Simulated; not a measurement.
TeMo (CsCl type), relaxed and computed with several functionals (plane waves, PAW).

```csv
functional,a (Å),ΔH_f (eV/atom),B₀ by P(V) fit (GPa)
r²SCAN,3.322,0.41,163
PBEsol,3.295,0.25,174
PBE,3.336,0.35,155
```

Typed or built starts, not in the databases checked: TeMo, CsCl type. All cells were relaxed under the symmetry of their starts (and spin orders); stability against distortions was not tested throughout. Rows with no word on spin ran without spin polarisation. Scalar-relativistic: spin–orbit coupling is off unless named, which matters more the heavier the elements.

Potentials: the later of the program's two PAW sets.

The program is a plane-wave DFT code.

Formation energies count from the lowest solids of the elements computed at the same level, not from gases.
